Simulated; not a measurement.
Cs2NaFeF6:
```
CELL_PARAMETERS angstrom
      0.00000     4.35812     4.35812
      4.35812     0.00000     4.35812
      4.35812     4.35812     0.00000
ATOMIC_POSITIONS crystal
  Cs 0.75000 0.75000 0.75000
  Cs 0.25000 0.25000 0.25000
  Na 0.50000 0.50000 0.50000
  Fe 0.00000 0.00000 0.00000
  F  0.77520 0.22480 0.77520
  F  0.22480 0.77520 0.22480
  F  0.77520 0.22480 0.22480
  F  0.22480 0.77520 0.77520
  F  0.77520 0.77520 0.22480
  F  0.22480 0.22480 0.77520
```
The run started spin-polarised and ended ferromagnetic.

Relaxed with r²SCAN.

Task: Map the spin density (μB/Å³) on the plane through (0.750, 0.750, 0.750) spanned by u = [1, 0, 0] and v = [-1, 1, 1] in lattice vectors, from DFT-r²SCAN with PAW potentials.

Result: x is the fraction of u, y of v (the angle between them is 90°; rows are the nearest grid lines); atoms in the plane: Cs at (0.00, 0.00), Cs at (0.00, 0.50), Na at (0.50, 0.75), Fe at (0.50, 0.25), F at (0.50, 0.47), F at (0.50, 0.03).
```
|                                |
|                                |
|                                |
|                                |
|                                |
|                                |
|                                |
|                                |
|                                |
|                                |
|                                |
|                                |
|                                |
|                                |
|                                |
|                                |
|              .::.              |
|             :+@@+:             |
|             .=##=.             |
|                                |
|                                |
|                                |
|                                |
|                                |
```
Scale: ten equal steps from -0.006 (start of ' ') to 10.9 (end of '@'), in the order ' .:-=+*#%@'; x runs from 0.000 to 1.00, y from 0.000 (bottom) to 1.00 (top).

The density is the valence pseudo-density with augmentation charge, so density and ELF within about 1 Å of a nucleus are not all-electron values.

Space group Fm-3m. The workflow started from a Materials Project entry (that database holds measured and hypothetical structures alike); the Crystallography Open Database copy checked does not list it. COD files the formula under space group No. 166, so this cell is another polymorph or a model. Its standing as an ambient phase is unchecked. Symmetry was held in the r²SCAN relaxation; its stability against distortions is not shown here. Magnetic state: ferromagnetic, chosen from 3 collinear starts compared on coarse meshes (ties went to the first, and starts can fall back to one state), not a proven ground state. Other orbital occupations within this spin state were not tried. No Hubbard U is applied. Scalar-relativistic: spin–orbit coupling is off unless named, which matters more the heavier the elements.

Potentials: the later of the program's two PAW sets.
